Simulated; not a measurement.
Input:

Input:
```yaml
crystal:
  lattice:
    - [5.0062834613, 0.0, 0.0]
    - [-2.5031417307, 4.335568656, 0.0]
    - [0.0, 0.0, 3.6858233894]
  atoms:
    - { symbol: Eu, position: [0.0, 0.0, 0.0], spin: 7.15 }
    - { symbol: Hg, position: [0.3333333333, 0.6666666667, 0.5], spin: -0.02 }
    - { symbol: Hg, position: [0.6666666667, 0.3333333333, 0.5], spin: -0.02 }
kpoints:
  mp_grid: { grid: [10, 10, 11] }
hamiltonian:
  xc: r2scan
  pseudopotentials: { kind: paw }
magnetization: { spin_polarized: true }
scf:
  occupations: { method: gaussian, width: 0.1 }
checkpoint: { read: metal.run }
output: { bader: true, populations: true }
```

Output (shortened):

```
Eu: projections on atomic orbitals take those of the free atom [Kr 4d10] 4f7 5s2 5p6 5d0 6s2, of charge +0.00 (hamiltonian.pseudopotentials.projection_atoms) …
Pseudopotential: Eu, paw, valence charge 17
Pseudopotential: Hg, paw, valence charge 20
Functional definition: r2SCAN
Crystal: 3 atoms, lattice volume = 80.001 Å³
Basis set: ecut = 500 eV, 2023 PW (Γ), exchange–correlation on 160×160×108 points (64 copies of the dense FFT grid, shifted against one another)
Bands: 39, of which v1, the nominal top of the filled ones, is band 29 counted from 1 (28 counted from 0)
Symmetry: 24 space group operations
Space group: P6/mmm (ITA 191), of the structure as read, at distance tolerance 4.3e-5 Å
k-points: 84 of 1100
Stability of the state it starts from, as read at its close in the collinear treatment (another_mixer)
Starting moments: Σ|m| = 7.19 μB on 3 of 3 sites; this step starts from the density that it was given
iter 1 solved again at ethr=5.86e-8 eV; its pass at ethr=3.10e-3 eV (dr2=3.34e-5 eV) is discarded
SCF iter   1: F=—  HF=-36437.526671 eV  |F-HF|=—  |Δ(HF+E_count)|=         —  Δρ=3.62e-7 (↑3.62e-7 ↓2.38e-7)  dr2=1.35e-10  dr2_τ=7.59e-12  dr2_m=1.26e-11  M=7.161 μB ∫|m|=7.181 μB  β_m=1.20  ethr=5.86e-8  ⟨swp⟩=3.9  Hψ=43938  notcnv=0
preconditioner: auto → Kerker (q_TF=auto, 2.578 Å⁻¹)
spin=Collinear: Kerker preconditioning applied to the charge; magnetization (m = ρ↑ − ρ↓) channel mixes plain (no charge-response kernel on spin).
SCF iter   2: F=-36437.526671 eV  HF=-36437.526671 eV  |F-HF|=1.02e-10  |Δ(HF+E_count)|=   9.01e-9  Δρ=4.19e-7 (↑4.19e-7 ↓1.33e-7)  dr2=7.28e-11  dr2_τ=5.51e-12  dr2_m=4.84e-11  M=7.161 μB ∫|m|=7.181 μB  ethr=1.00e-12  ⟨swp⟩=7.1  Hψ=23314  notcnv=0
SCF 1 converged in 2 iterations: F = -36437.526671 eV  dr2 = 7.28e-11
Stability not checked (another_mixer)
SCF converged after 2 iterations
Magnetization: 7.1606 μB (32.0803 up, 24.9197 down)
Absolute magnetization: 7.1830 μB (∫|ρ↑−ρ↓|, with the PAW one-centre terms)
Spin contamination: 0.0313 ħ² per cell (⟨S²⟩ above its minimum at these occupations)
Per-site moments (μB) at R_I (Å): [(6.911730724181046, 1.4140157577150967), (0.0027296278590741014, 1.1922813804043573), (0.0027296278590740264, 1.1922813804043573)]
Free energy (F): -36437.526671 eV
Harris-Foulkes:  -36437.526671 eV  (|F-HF|=1.02e-10)
Internal energy: -36437.513710 eV  (E = F + TS)
E sigma→0 (E₀):  -36437.520191 eV
Entropy (-TS):   -0.012961 eV (-4.320 meV/atom)
Fermi energy:    13.921260 eV
--- Per-component energies (eV) ---
  E_band       = -842.841077
  E_kinetic    = 1559.220733
  E_local      = -7263.180988  (includes V_loc(G=0)·N_el)
  E_nonlocal   = 617.825575
  E_hartree    = 3068.741432
  E_xc         = -589.157310
  E_vxc        = -808.446358  (∫ρ·V_xc dr)
  E_paw        = -26348.644932  (= ΣΔE_a)
  E_vpaw       = -1139.676306  (= ΣTr[D̂ρ^β])
  E_aug_tail   = 0.000762  (compensation charges beyond the density's cutoff)
  E_vtau       = 53.932009  (kinetic-family band-sum trace: ∫τ·v_τ [+ j·A + Jᵃ·Aᵃ] dr)
  E_ewald      = -7482.301869
  E_core_change = -0.017112  (= ΣΔE_core)
  E_smearing   = -0.012961  (= −TS)
  E_closure    =  0.000000  (closes the sum)
  Σ components = -36437.526671   (vs F -36437.526671, Δ=0.00e0)
  [band-id]    e_kinetic+e_local+e_nonlocal+2·e_hartree+e_vxc+e_vpaw+e_augmentation_tail+e_vtau = -842.841710   (vs E_band -842.841077, Δ=-6.33e-4)
--- Band table (eV; the first three rows and the last of 168) ---
  k-point 0 ↑: bands = ["-103.9017", "-103.8974", "-51.7200", "-51.7200", "-51.7062", "-51.6959", "-51.6625", "-51.6625", "-28.9774", "-7.1571", "-7.1571", "-7.0072", "4.9814", "5.8546", "6.0171", "6.0171", "6.1038", "6.1038", "6.3300", "6.3300", "6.4242", …
  k-point 1 ↑: bands = ["-103.9017", "-103.8974", "-51.7200", "-51.7200", "-51.7064", "-51.6962", "-51.6625", "-51.6625", "-28.9756", "-7.1532", "-7.1532", "-7.0419", "5.0277", "5.9548", "6.0091", "6.0091", "6.0838", "6.0838", "6.3204", "6.3204", "6.4756", …
  k-point 2 ↑: bands = ["-103.9017", "-103.8974", "-51.7200", "-51.7200", "-51.7070", "-51.6967", "-51.6624", "-51.6624", "-28.9707", "-7.1427", "-7.1427", "-7.1333", "5.1352", "5.9611", "5.9611", "6.0591", "6.0591", "6.2710", "6.2945", "6.2945", "6.6162", …
  k-point 83 ↓: bands = ["-103.8981", "-103.8976", "-51.7263", "-51.7036", "-51.7023", "-51.6966", "-51.6883", "-51.6585", "-25.2512", "-4.8082", "-4.4728", "-4.4673", "5.3416", "5.6334", "5.6887", "5.6902", "6.1732", "6.2831", "6.8083", "6.9093", "6.9254", …
--- Löwdin populations: 3 sites ---
  site symbol       q [e]    m [muB]
     0     Eu     17.8284     7.1507
     1     Hg     19.2014    -0.0209
     2     Hg     19.2014    -0.0209
  spilling = 0.013489 (of n_electrons = 57.000000)
--- Bader charges: 3 sites ---
  site symbol  charge [e]  shift [e]    m [muB]
     0     Eu      1.3239     0.0000     6.9701
     1     Hg     -0.6619     0.0000     0.0953
     2     Hg     -0.6619     0.0000     0.0953
  shift: an alarm, by how much a part of what the PAW files miss would move the charge. Where it is large, compare
  with a run on PAW files of another source; a small one proves nothing
  estimated error of the sums over rays = 2.2e-4 e
```

Cost: about 70 core-seconds (a rough figure) on shared cores.

The workflow started from an entry of the Crystallography Open Database (COD). Whether it is the stable phase at ambient conditions was not checked. The r²SCAN relaxation kept the symmetry of its start; its stability against distortions is not shown here. Spin order of the final state: ferromagnetic, the only order run, not a proven ground state. The cell computed holds one magnetic atom, so no antiferromagnetic order was within reach. Caveat: open 4f shells can settle in a state that is not the lowest. Other orbital occupations within this spin state were not tried. No Hubbard U is applied. Spin–orbit coupling is left out wherever it is not named.

Potentials: the later of the program's two PAW sets.

The program is a plane-wave DFT code.
